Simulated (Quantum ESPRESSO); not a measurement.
```xyz
8
Lattice="0.0000 3.8545 3.8545 3.8545 0.0000 3.8545 3.8545 3.8545 0.0000" Properties=species:S:1:pos:R:3 pbc="T T T"
Na     3.8545     3.8545     3.8545
P      0.0000     0.0000     0.0000
F      3.8545     3.8545     6.0945
F      3.8545     3.8545     1.6145
F      6.0945     3.8545     3.8545
F      1.6145     3.8545     3.8545
F      3.8545     6.0945     3.8545
F      3.8545     1.6145     3.8545
```
The geometry is a computed Materials Project entry, not a measured one. It is NaPF6 in Fm-3m; whether this form has been observed was not checked. Stability against distortions was not tested. Forces on the atoms reach 0.61 eV/Å at this level.

A lattice sum over point charges, one formal value an element (Na +1, P +5, F -1), with no Sternheimer factor, costs far less than a self-consistent run. Taken along the main axis of each site's self-consistent tensor, it gives:

```
site                        V along that axis, point charges (a.u.)
--------------------------  ---------------------------------------
F (atoms 3, 4, 5, 6, 7, 8)                                    0.336
```

Task: How do the values of a PBE PAW density (pw.x of a modified build of Quantum ESPRESSO, JTH datasets) with the all-electron reconstruction of Petrilli and co-workers compare?

Result: 
```
site  Vzz, PAW (a.u.)  PAW over point charges
----  ---------------  ----------------------
F               2.056                     6.1
```
  Cores are frozen. Against all-electron runs on small test molecules, this scheme's |Vzz| missed by −6 to +4 % (−29 % in KF) on F.
